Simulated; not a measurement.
RuS2 in space group Pa-3 (No. 205; Ru on 4a, S on 8c) at seven volumes, the unnamed program at the r²SCAN level (PAW), atoms relaxed at each in a fixed cubic cell. One row is withheld.

```tsv
V (Å³/atom)	P (GPa)	gap on the k-mesh (eV)
13.547	21.70	0.85
13.993	13.16	0.87
14.440	?	?
14.886	0.00	0.90
15.333	-5.03	0.90
15.780	-9.23	0.91
16.226	-12.73	0.94
```

Task: Fit the shown pressures and predict the withheld one.

Result: P = (3/2)B₀(x^(7/2) − x^(5/2))[1 + (3/4)(B′ − 4)(x − 1)] with x = (V₀/V)^(2/3). Least squares on the six rows gives V₀ = 14.886 Å³/atom, B₀ = 183 GPa, B′ = 4.92. At V = 14.440, x = 1.0205 and P = 6.00 GPa. The run itself gave 6.00 GPa.

Task: Do the same for the gap.

Result: A parabola in y = ln(V/V₀) gives E_g = 0.89 + (0.4)y + (0)y² eV; at y = -0.0304 that is 0.88 eV. The run gave 0.89 eV.

The r²SCAN relaxation kept the symmetry of its start; phonons on a q-mesh show no instability. The run is not spin-polarised. Spin–orbit coupling is left out wherever it is not named.

Potentials: the later of the program's two PAW sets.
